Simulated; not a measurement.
GdN:
```yaml
crystal:
  lattice:
    - [0.00000, 2.46135, 2.46135]
    - [2.46135, 0.00000, 2.46135]
    - [2.46135, 2.46135, 0.00000]
  atoms:
    - { symbol: Gd, position: [0.00000, 0.00000, 0.00000] }
    - { symbol: N, position: [0.50000, 0.50000, 0.50000] }
```

Relaxed with PBEsol. The run started spin-polarised and ended ferromagnetic. Special points in fractions of this cell's reciprocal vectors: Γ (0.000, 0.000, 0.000); X (0.500, 0.000, 0.500); U (0.625, 0.250, 0.625); K (0.375, 0.375, 0.750); L (0.500, 0.500, 0.500); W (0.500, 0.250, 0.750).

**Question.** List the band energies nearest the Fermi level at these points for PBEsol in a plane-wave PAW code.

**Answer.** In eV from the Fermi level; about four levels below and three above (degenerate sets whole), none deeper than 8.9 eV; … stands for higher levels left out; points with the same levels are listed once.

```tsv
k	below	above
Γ ↑	-3.28 -3.01 -3.01 -3.01	0.23 0.23 0.23
X ↑	-1.50 -0.76 -0.21 -0.21	6.59 6.79 …
U ↑	-3.07 -3.07 -2.35 -1.70 -1.41	1.87 5.84 6.77
L ↑	-3.01 -3.00 -2.85 -2.85	5.12 5.93 5.93
W ↑	-3.02 -2.14 -1.71 -1.71	3.49 3.49 7.01
Γ ↓	-1.03 -1.03 -1.03	1.64 2.23 2.23 2.23
X ↓	-1.13 -0.92 -0.92 -0.04	1.95 2.01 2.07 2.07
U ↓	-2.41 -1.73 -1.35	1.35 1.94 1.95
L ↓	-4.36 -2.72 -2.72	1.79 1.90 1.90
W ↓	-2.68 -1.42 -1.42	1.72 1.72 2.03 2.03
```

Space group Fm-3m (rock salt). Symmetry was held in the PBEsol relaxation. Magnetic state: ferromagnetic, chosen from 3 collinear starts compared on coarse meshes (ties went to the first, and starts can fall back to one state), not a proven ground state. Caveat: open 4f shells can settle in a state that is not the lowest. No Hubbard U is applied. A small band overlap can be real or an error of a semilocal functional. Scalar-relativistic: spin–orbit coupling is off unless named, which matters more the heavier the elements.

Potentials: the later of the program's two PAW sets.
